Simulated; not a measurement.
Pb2SeS:
```
Pb2SeS
1.0
    2.12218     1.22524     6.92919
   -2.12218     1.22524     6.92919
    0.00000    -2.45048     6.92919
Pb Se S
2 1 1
Direct
  0.75326   0.75326   0.75326
  0.24674   0.24674   0.24674
  0.00000   0.00000   0.00000
  0.50000   0.50000   0.50000
```

Relaxed with PBEsol. Special points in fractions of this cell's reciprocal vectors: Γ (0.000, 0.000, 0.000); T (0.500, 0.500, 0.500); H2 (0.812, 0.188, 0.500); H0 (0.500, -0.188, 0.188); L (0.500, 0.000, 0.000); S0 (0.344, -0.344, 0.000); S2 (0.656, 0.000, 0.344); F (0.500, 0.000, 0.500).

Q: List the band energies nearest the valence-band maximum at these points for PBEsol with spin–orbit coupling in a plane-wave PAW code.

A: In eV from the valence-band maximum; about four levels below and three above (degenerate sets whole), none deeper than 8.9 eV; points with the same levels are listed once.

```tsv
k	below	above
Γ	-1.22 -1.22 0.00 0.00	0.27 0.27 1.63 1.63
T	-0.95 -0.95 -0.87 -0.87	1.72 1.72 1.82 1.82
H2	-1.43 -1.43 -1.39 -1.39	2.25 2.25 2.34 2.34
L	-2.01 -2.01 -1.94 -1.94	2.65 2.65 2.77 2.77
S0	-1.85 -1.85 -0.73 -0.73	1.63 1.63 2.64 2.64
F	-1.38 -1.38 0.00 0.00	0.26 0.26 1.64 1.64
```

Space group R-3m. The workflow started from a Materials Project entry (that database holds measured and hypothetical structures alike); the Crystallography Open Database copy checked does not list it. Whether it is the stable phase at ambient conditions was not checked. The cell was relaxed with PBEsol under the symmetry of its start; whether a distortion lowers the energy is not shown.

Potentials: the later of the program's two PAW sets.
